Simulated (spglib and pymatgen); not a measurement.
**Si2N2O structure problem**

The cell below is in an arbitrary setting: basis, origin, orientation and order of atoms are not standard.

```
Si2N2O
1.0
    4.74739    -3.61147    -3.91870
   -0.25084     1.27856    -5.34767
   -4.89211     8.57351     2.27929
N O Si
4 2 4
Direct
  0.68819   0.05131   0.78515
  0.56523   0.61279   0.66219
  0.56523   0.86555   0.16219
  0.68819   0.30407   0.28515
  0.33925   0.39344   0.32994
  0.33925   0.31088   0.82994
  0.08381   0.38033   0.52509
  0.08381   0.57943   0.02509
  0.79233   0.02607   0.23361
  0.79233   0.22517   0.73361
```

Q: Determine the space group and list the independent atoms.

A: Orthorhombic, point group mm2, Pearson symbol oS20; the primitive cell holds 10 atoms. Sites, in one of the equivalent choices of origin:

Space group Cmc2₁ (No. 36); a = 8.890 Å, b = 5.504 Å, c = 4.859 Å, α = β = γ = 90.00°

| atom | site | symmetry | x | y | z |
|---|---|---|---|---|---|
| Si | 8b | 1 | 0.1771 | 0.1504 | 0.2293 |
| N | 8b | 1 | 0.2807 | 0.3764 | 0.3850 |
| O | 4a | m.. | 0.0000 | 0.2087 | 0.2787 |

Coordinates from mp-4497 of the Materials Project (computed, not measured). (spglib and pymatgen; tolerance 0.01 Å.)
